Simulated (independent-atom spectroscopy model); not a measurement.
## La₂Co₂Se₂O₃: microprobe k-ratios

Material: La₂Co₂Se₂O₃, density 6.59 g/cm³ (from a cell in the Crystallography Open Database). k-ratios are calculated against notional pure-element standards by Monte Carlo with 8000 tracks; absorption is included, secondary fluorescence is not, and H to Be give no line. Absorption of lines under 1 keV comes from tables that are poor there, so their k-ratios are uncertain by tens of per cent; lines near an edge of the matrix are ill-defined too.

Beam 20 keV at normal incidence, take-off angle 52.5°.

```tsv
line	mass share (%)	k-ratio	k / mass fraction	escaping fraction	mean depth (nm)
La Lα	46.2	0.424	0.92	0.92	380
Co Kα	19.6	0.197	1.01	0.92	350
Se Lα	26.2	0.124	0.47	0.33	450
O Kα	8.0	0.0425	0.53	0.24	470
```

Run: 0.93 s of CPU time on 1 thread of Intel(R) Xeon(R) Processor @ 2.60GHz (shared host), peak memory 0.87 GiB. The time includes the standards where they had not yet been cached.
